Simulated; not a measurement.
Here is the system:

YB:
```
CELL_PARAMETERS angstrom
      0.00000     2.68328     2.68328
      2.68328     0.00000     2.68328
      2.68328     2.68328     0.00000
ATOMIC_POSITIONS crystal
  B  0.00000 0.00000 0.00000
  Y  0.50000 0.50000 0.50000
```

This is the r²SCAN-relaxed structure.

**Question.** All from plane-wave PAW r²SCAN, unless another level is named. Estimate the bulk modulus (Birch–Murnaghan fit).

**Answer.** 89.4 GPa.

**Question.** What about the elastic constants (relaxed ions, GPa)?

**Answer.** C11 = 180, C12 = 43.7, C44 = -23.1.

Space group Fm-3m (rock salt). A made-up cell: these elements were put on the sites of a structure type; neither database checked (COD, Materials Project) lists it. Whether it is the stable phase at ambient conditions was not checked. Symmetry was held in the r²SCAN relaxation. At this level the phase is mechanically unstable. The run is not spin-polarised. As this level gives no gap, shear constants depend on the k-mesh and smearing (Fermi–Dirac, 0.1 eV here).

Potentials: the earlier of the program's two PAW sets. The files were generated under PBE; for other functionals the program regenerates the frozen cores, and for LDA and PBEsol the local potential too.
